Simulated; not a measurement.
The cell whose phonons are given is a generated cell of P: the first start was made by placing the elements on the sites of a structure type, and the end was not matched to a known phase here, so it may be hypothetical. Known forms of P include space group No. 64.

Phonons of a relaxed structure of P by density-functional perturbation theory (low response-accuracy setting, no LO–TO term) at Γ and zone-boundary points with q components 0 or ½ of the primitive reciprocal vectors. These are PBEsol (plane waves to 420 eV, PAW, scalar-relativistic) values and carry that method's errors. Γ-centred k-mesh 16×16×16, Fermi–Dirac smearing 0.05 eV. The values are rounded to 5 cm⁻¹; in metals and narrow-gap cells they move by 10 % and more with mesh and smearing.

```yaml
crystal:
  lattice:
    - [2.61173, 0.00000, 0.00000]
    - [-1.30586, 2.26182, 0.00000]
    - [0.00000, 0.00000, 2.40741]
  atoms:
    - { symbol: P, position: [0.00000, 0.00000, 0.00000] }
```

Space group P6/mmm (No. 191), AFLOW prototype A_hP1_191_a (A_f, as in Sn).

Question: Are there soft modes? Where, and how strong?

Answer: It is dynamically unstable: imaginary modes at M (½, 0, 0) (195i cm⁻¹), A (0, 0, ½) (195i cm⁻¹), L (½, 0, ½) (125i cm⁻¹).

Question: Give the phonon wavenumbers.

Answer: 
```tsv
q	wavenumbers (cm⁻¹; i marks imaginary)
Γ	0 (×3)
M (½, 0, 0)	195i, 95, 180
A (0, 0, ½)	195i, 140 (×2)
L (½, 0, ½)	125i, 100, 145
```

Question: The atoms are displaced along the most unstable mode at M (½, 0, 0) (largest move 0.15 Å) and cell and atoms are relaxed. What results?

Answer: The pattern moves P by 1.00 (largest amplitude of each element, relative to the largest of all) and lowers the symmetry to Pmma (No. 51) in a cell of 2 atoms. On relaxation it does not go back: it reaches P4/mmm (No. 123) at a tolerance of 0.01 Å, Pm-3m (No. 221) at 0.1 Å, 0.32 eV/atom below the parent; volume -0.2 %.

```cif
data_P
_chemical_formula_sum 'P1'
_space_group_name_H-M_alt 'P4/mmm'
_space_group_IT_number 123
_space_group_name_Hall '-P 4 2'
_cell_length_a 2.41000
_cell_length_b 2.41000
_cell_length_c 2.44316
_cell_angle_alpha 90.000
_cell_angle_beta 90.000
_cell_angle_gamma 90.000
loop_
_atom_site_label
_atom_site_type_symbol
_atom_site_symmetry_multiplicity
_atom_site_Wyckoff_symbol
_atom_site_fract_x
_atom_site_fract_y
_atom_site_fract_z
_atom_site_occupancy
P1 P 1 a 0.00000 0.00000 0.00000 1
```

The runs are without spin polarisation. The relaxed primitive cell holds an odd number of electrons, so its bands are partly filled and it is a metal at this level; the odd count alone is no sign of magnetism.
